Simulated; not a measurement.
RbCl:
```
CELL_PARAMETERS angstrom
      3.93263     0.00000     0.00000
      0.00000     3.93263     0.00000
      0.00000     0.00000     3.93263
ATOMIC_POSITIONS crystal
  Rb 0.00000 0.00000 0.00000
  Cl 0.50000 0.50000 0.50000
```

Relaxed with r²SCAN.

Question: Give the optical modes at the zone centre with their infrared and Raman activity from DFPT, r²SCAN (plane waves, PAW).

Answer: Transverse frequencies, without the LO–TO term; a row sums one degenerate level.

```tsv
ω (cm⁻¹)	degeneracy	IR ((D/Å)²/amu)	Raman (Å⁴/amu)	activity	symmetry
105	3	4.06	0	IR	T1u
```

Question: How high does the top mode go among those that the LO–TO term moves?

Answer: 172 cm⁻¹ for q along x.

Space group Pm-3m (CsCl type). The workflow started from a Materials Project entry (that database holds measured and hypothetical structures alike); the Crystallography Open Database files this formula in space group No. 221, but the cells were not matched. It is not the phase usual at ambient conditions (space group No. 225). Symmetry was held in the r²SCAN relaxation; phonons on a q-mesh show no instability.

Potentials: the later of the program's two PAW sets.
